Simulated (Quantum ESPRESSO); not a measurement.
```xyz
12
Lattice="-4.4720 4.4720 2.6118 4.4720 -4.4720 2.6118 4.4720 4.4720 -2.6118" Properties=species:S:1:pos:R:3 pbc="T T T"
Si     1.5821     1.5821     0.0000
Si     2.8899     2.8899     2.6118
Si     2.8899    -2.8899     2.6118
Si    -2.8899     2.8899     2.6118
O      2.2360     2.2360     1.3059
O     -2.2360     2.2360     1.3059
O      2.2360     2.2360    -1.3059
O      2.2360    -2.2360     1.3059
O      1.8653     0.0000     0.0000
O      7.0788     0.0000     0.0000
O      0.0000     1.8653     0.0000
O      0.0000     7.0788     0.0000
```
The cell comes from the Materials Project (a computed structure). It is SiO2 in I4/mmm; whether this form has been observed was not checked. Stability against distortions was not tested. Forces on the atoms reach 0.13 eV/Å at this level.

A lattice sum over point charges, one formal value an element (Si +4, O -2), with no Sternheimer factor, costs far less than a self-consistent run. Taken along the main axis of each site's self-consistent tensor, it gives:

```
site                      V along that axis, point charges (a.u.)
------------------------  ---------------------------------------
Si (atoms 1, 2, 3, 4)                                      -0.011
O1 (atoms 5, 6, 7, 8)                                       0.496
O2 (atoms 9, 10, 11, 12)                                    0.461
```

How do the values of PBE PAW (JTH datasets; density from pw.x of a modified build of Quantum ESPRESSO, gradients reconstructed from it by a script) compare?


| site | Vzz, PAW (a.u.) | PAW over point charges |
|---|---|---|
| Si | 0.047 | -4.2 |
| O1 | 1.026 | 2.1 |
| O2 | 0.985 | 2.1 |
Along that axis the sign differs on Si.  Cores are frozen. Against all-electron runs on small test molecules, this scheme's |Vzz| missed by −6 % on Si, −2 to +6 % on O.
